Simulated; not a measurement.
Input file for the unnamed code:

Unnamed-code input:
```yaml
crystal:
  lattice:
    - [1.3649182475, 0.7880359176, 8.9740194953]
    - [-1.3649182475, 0.7880359176, 8.9740194953]
    - [0.0, -1.5760718352, 8.9740194953]
  atoms:
    - { symbol: V, position: [0.0, 0.0, 0.0] }
    - { symbol: Pt, position: [0.2557089383, 0.2557089383, 0.2557089383] }
    - { symbol: Pt, position: [0.7442910617, 0.7442910617, 0.7442910617] }
    - { symbol: Pt, position: [0.5, 0.5, 0.5] }
kpoints:
  mp_grid: { grid: [17, 17, 17] }
basis: { xc_grid: 2 }
hamiltonian:
  xc: pbesol
  pseudopotentials: { kind: paw }
scf:
  occupations: { method: gaussian, width: 0.1 }
relax:
  f_tol: 0.002
  max_steps: 60
  cell: { stress_tol: 0.015 }
output: { eigenvalues: true }
```

Output (shortened):

```
Relaxation: its limit of steps is 60 (relax.max_steps)
basis.fft_grid_basis auto: the FFT boxes are laid along the combinations [[1, 0, -1], [0, 1, -1], [0, 0, 1]] of the cell's own vectors, 2.730, 2.730 and 9.111 …
Pseudopotentials: kind: paw
Pseudopotential: V, paw, valence charge 13
Pseudopotential: Pt, paw, valence charge 18
Functional definition: PBEsol
Crystal: 4 atoms, lattice volume = 57.915 Å³
Basis set: ecut = 420 eV, 1133 PW (Γ), FFT grids on a1−a3, a2−a3, a3, exchange–correlation on 40×40×128 points (8 copies of the dense FFT grid, shifted against one another)
Bands: 41, of which v1, the nominal top of the filled ones, is band 34 counted from 1 (33 counted from 0)
Symmetry: 12 space group operations
Space group: R-3m (ITA 166), of the structure as read, at distance tolerance 3.9e-5 Å
k-points: 489 of 4913
PAW frozen core: V, regenerated for the run's functional, and the local potential with it
PAW frozen core: Pt, regenerated for the run's functional, and the local potential with it
Initial wavefunctions: pseudopotential atomic-orbital guess
Eigensolver: davidson
Functional: x = pbesol(κ = 0.804, μ = 0.12345679012345678), c = pbesol(β = 0.046)
all-band conjugate gradients solve this SCF's bands
SCF 1 converged in 7 iterations: F = -40038.058687 eV  dr2 = 8.76e-8
relax step   1: F+E_penalty+E_count = -40038.05868731 eV  Δ(F+E_penalty+E_count) = +0.000e0 eV  max|allowed force component| = 3.481e-2 eV/Å  Δτ_max = 0.0000 Å  P = +0.006 GPa  Ω = 57.915 Å³  (7 SCF iters, dr2 threshold 1.00e-7 eV, accepted)
density extrapolation: transplant  |δρ|_rms = 5.975e-2 e/Å³  SAD shift = 1.197e-2 e/Å³
Crystal: 4 atoms, lattice volume = 57.976 Å³
Initial density: handed on by an earlier stage of this run
Initial wavefunctions: those handed on with the density
SCF 2 converged in 6 iterations: F = -40038.058687 eV  dr2 = 9.86e-9
relax step   2: F+E_penalty+E_count = -40038.05868749 eV  Δ(F+E_penalty+E_count) = -1.819e-7 eV  max|allowed force component| = 2.367e-2 eV/Å  Δτ_max = 0.0043 Å  P = -0.195 GPa  Ω = 57.976 Å³  energy of the carried Pulay correction = -2.560e-5 eV  (6 SCF …
density extrapolation: transplant  |δρ|_rms = 5.970e-2 e/Å³  SAD shift = 5.366e-3 e/Å³
Crystal: 4 atoms, lattice volume = 57.920 Å³
SCF 3 converged in 6 iterations: F = -40038.058788 eV  dr2 = 5.98e-9
relax step   3: F+E_penalty+E_count = -40038.05878767 eV  Δ(F+E_penalty+E_count) = -1.002e-4 eV  max|allowed force component| = 1.515e-3 eV/Å  Δτ_max = 0.0019 Å  P = +0.029 GPa  Ω = 57.920 Å³  energy of the carried Pulay correction = -2.106e-6 eV  (6 SCF …
density extrapolation: transplant  |δρ|_rms = 5.974e-2 e/Å³  SAD shift = 3.268e-4 e/Å³
Crystal: 4 atoms, lattice volume = 57.926 Å³
SCF 4 converged in 6 iterations: F = -40038.058786 eV  dr2 = 9.42e-11
relax step   4: F+E_penalty+E_count = -40038.05878580 eV  Δ(F+E_penalty+E_count) = +1.875e-6 eV  max|allowed force component| = 2.678e-4 eV/Å  Δτ_max = 0.0001 Å  P = -0.001 GPa  Ω = 57.926 Å³  energy of the carried Pulay correction = -4.679e-6 eV  (6 SCF …
Crystal: 4 atoms, lattice volume = 57.926 Å³
Initial wavefunctions: pseudopotential atomic-orbital guess (no wavefunctions were taken with the density)
SCF 5 converged in 8 iterations: F = -40038.058789 eV  dr2 = 3.05e-14
relax step   5: F+E_penalty+E_count = -40038.05878868 eV  Δ(F+E_penalty+E_count) = -2.883e-6 eV  max|allowed force component| = 2.648e-4 eV/Å  Δτ_max = 0.0000 Å  P = -0.001 GPa  Ω = 57.926 Å³  stress off target by 1.03e-2 GPa  SCF on the basis re-selected at …
SCF converged after 8 iterations
Stability not checked: this state was not tested for a lower state beside it, because too few of the mixer's solves of this state at the end of the SCF gave a …
Free energy (F): -40038.058789 eV
Harris-Foulkes:  -40038.058789 eV  (|F-HF|=0.00e0)
Internal energy: -40038.042311 eV  (E = F + TS)
E sigma→0 (E₀):  -40038.050550 eV
Entropy (-TS):   -0.016477 eV (-4.119 meV/atom)
Fermi energy:    22.297180 eV
--- Per-component energies (eV) ---
  E_band       = -538.719798
  E_kinetic    = 2252.613722
  E_local      = -5318.955833  (includes V_loc(G=0)·N_el)
  E_nonlocal   = 562.443751
  E_hartree    = 2055.117396
  E_xc         = -912.668677
  E_vxc        = -1074.945918  (∫ρ·V_xc dr)
  E_paw        = -29034.845615  (= ΣΔE_a)
  E_vpaw       = -1070.111125  (= ΣTr[D̂ρ^β])
  E_aug_tail   = 0.000817  (compensation charges beyond the density's cutoff)
  E_ewald      = -9642.758495
  E_core_change = 1.010623  (= ΣΔE_core)
  E_smearing   = -0.016477  (= −TS)
  E_closure    = 0.000000  (closes the sum)
  Σ components = -40038.058789   (vs F -40038.058789, Δ=0.00e0)
--- Forces (eV/Å), atoms counted from 1 ---
  atom   1  V      0.00000000     0.00000000     0.00000000
  atom   2  Pt     0.00000000     0.00000000     0.00026484
  atom   3  Pt     0.00000000     0.00000000    -0.00026484
  atom   4  Pt     0.00000000     0.00000000     0.00000000
  max |Σ_I F_I| component: 0.0 eV/Å
--- Stress (GPa, compression-positive) ---
        0.003216       0.000000       0.000000
        0.000000       0.003216       0.000000
        0.000000       0.000000      -0.010300
  P = ⅓ Tr σ = -0.0013 GPa (-0.013 kbar)
  The stress holds the Pulay correction. Without it, at fixed plane waves, as pw.x and ABINIT print it: P = -0.0690 GPa
  The stress includes an estimate of the error left by incomplete SCF convergence (largest component  0.0000 GPa; it does not cover the PAW one-centre terms).
--- Band table (eV; the first three rows and the last of 489) ---
  k-point 0: bands = ["-76.6411", "-76.6410", "-76.1354", "-41.9024", "-30.9128", "-30.8870", "-30.5837", "-30.5837", "-30.5832", "-30.5832", "-30.1791", "-30.1791", "-30.1654", "-15.9502", "-15.4900", "-15.4900", "12.2169", "13.6271", "14.3624", "16.2305", …
  k-point 1: bands = ["-76.6401", "-76.6400", "-76.1345", "-41.8992", "-30.9103", "-30.8854", "-30.5984", "-30.5982", "-30.5873", "-30.5868", "-30.1937", "-30.1827", "-30.1638", "-15.9473", "-15.5096", "-15.4945", "12.3488", "13.7567", "14.4897", "16.3043", …
  k-point 2: bands = ["-76.6374", "-76.6374", "-76.1318", "-41.8899", "-30.9029", "-30.8810", "-30.6414", "-30.6404", "-30.5977", "-30.5971", "-30.2352", "-30.1929", "-30.1594", "-15.9392", "-15.5656", "-15.5074", "12.7320", "14.1255", "14.8499", "16.5005", …
  k-point 488: bands = ["-76.6401", "-76.6400", "-76.1345", "-41.8992", "-30.9041", "-30.8917", "-30.5985", "-30.5982", "-30.5873", "-30.5868", "-30.1937", "-30.1827", "-30.1637", "-15.9473", "-15.5096", "-15.4945", "12.6668", "13.1511", "14.6561", "16.1978", …
  band table: 41 of 41 bands, residual norms ≤ 1.0e-3 eV
--- Relaxed structure (4 steps of the walk, 4 accepted, 1 SCFs on fresh bases) ---
  F+E_penalty+E_count = -40038.05878868 eV   max|allowed force component| = 2.648e-4 eV/Å   (the final SCF, on the basis selected at the relaxed cell)
to start a new deck from the relaxed geometry:
  cell:  # Å, volume = 57.9261 Å³
    - [1.365290280791201, 0.7882507111367789, 8.970846879014895]
    - [-1.365290280791201, 0.7882507111367789, 8.970846879014895]
    - [0.0, -1.5765014222735578, 8.970846879014895]
  atoms:
    - { symbol: V, position: [0.0, 0.0, 0.0] }
    - { symbol: Pt, position: [0.2557963566191981, 0.2557963566191981, 0.2557963566191981] }
    - { symbol: Pt, position: [0.7442036433808021, 0.7442036433808021, 0.7442036433808021] }
    - { symbol: Pt, position: [0.5000000000000001, 0.5000000000000001, 0.5000000000000001] }
```

Cost: very roughly 3 core-minutes on shared cores.

The first step of the workflow began from a Materials Project structure, measured or hypothetical; the Crystallography Open Database copy checked does not list it. COD files the formula under space group No. 139, 221. Whether it is the stable phase at ambient conditions was not checked. Symmetry was held in the PBEsol relaxation; its stability against distortions is not shown here. No spin polarisation was allowed. Scalar-relativistic: spin–orbit coupling is off unless named, which matters more the heavier the elements.

Potentials: the later of the program's two PAW sets.

The unnamed code is a plane-wave DFT program.
